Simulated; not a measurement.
Ti2NOSe:
```yaml
crystal:
  lattice:
    - [3.10504, 0.00000, 0.00000]
    - [-1.55252, 2.68905, 0.00000]
    - [0.00000, 0.00000, 36.00000]
  atoms:
    - { symbol: O, position: [0.00000, 0.00000, 0.42951] }
    - { symbol: Ti, position: [0.33333, 0.66667, 0.45422] }
    - { symbol: N, position: [0.66667, 0.33333, 0.48912] }
    - { symbol: Ti, position: [0.00000, 0.00000, 0.52111] }
    - { symbol: Se, position: [0.33333, 0.66667, 0.57049] }
```
The layer is periodic in x and y and isolated along z.

Relaxed with PBE.

Question: All from the unnamed program at the PBE level (PAW), unless another level is named. Give the electronic character.

Answer: metallic.

Question: And the work function?

Answer: 4.90 from the upper, 5.60 eV from the lower vacuum level.

Question: Predict the gap with spin–orbit coupling.

Answer: none.

Space group P3m1 (Janus MXene-type). The layer was typed in or built on a layer type; whether it exists free-standing was not checked. Symmetry was held in the PBE relaxation; whether a distortion lowers the energy is not shown. The workflow began spin-polarised and lost its moments. The compound may be a true metal, but semilocal functionals without U, or a wrong spin order, can also close a gap. Scalar-relativistic: spin–orbit coupling is off unless named, which matters more the heavier the elements.

Potentials: the later of the program's two PAW sets.
